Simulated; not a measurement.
With PBEsol in a plane-wave PAW code, ScGeCN in the trigonal phase (P3m1; Sc on 1b, Ge on 1c, C on 1b, N on 1c) relaxes to a = 3.379 Å, c = 5.289 Å. N has 4 nearest neighbours from 1.94 Å (tetrahedral). Its formation energy from the elements is -0.51 eV/atom, with no fitted shifts.

The Kohn–Sham gap is 2.17 eV (indirect). Gap from PBEsol with spin–orbit coupling: 2.16 eV. Electrons at the band edge weigh 0.46, 0.53, 1.5 mₑ (principal values).

An equation-of-state fit gives a bulk modulus of 146 GPa. The relaxed-ion elastic constants in GPa are C11 = 285, C12 = 108, C13 = 103, C14 = 0.6, C33 = 188, C44 = 44.3. The elastic constants imply a Debye temperature near 521 K. Perturbation theory gives ε∞ = 8.33 (xx = yy), 7.90 (zz). Born charges are Sc +3.30, Ge +2.82, C -2.84, N -3.28 e. Without the LO–TO term the highest mode at Γ lies at 609 cm⁻¹.

The start of the workflow was typed in or built on a structure type; neither database checked (COD, Materials Project) lists it. Its standing as an ambient phase is unchecked. The PBEsol relaxation kept the symmetry of its start; its stability against distortions is not shown here. The run is not spin-polarised. The references are the lowest solids computed at this level, not always the standard phases (solids in place of the gases). Scalar-relativistic: spin–orbit coupling is off unless named, which matters more the heavier the elements.

Potentials: the earlier of the program's two PAW sets. The files were generated under PBE; for other functionals the program regenerates the frozen cores, and for LDA and PBEsol the local potential too.
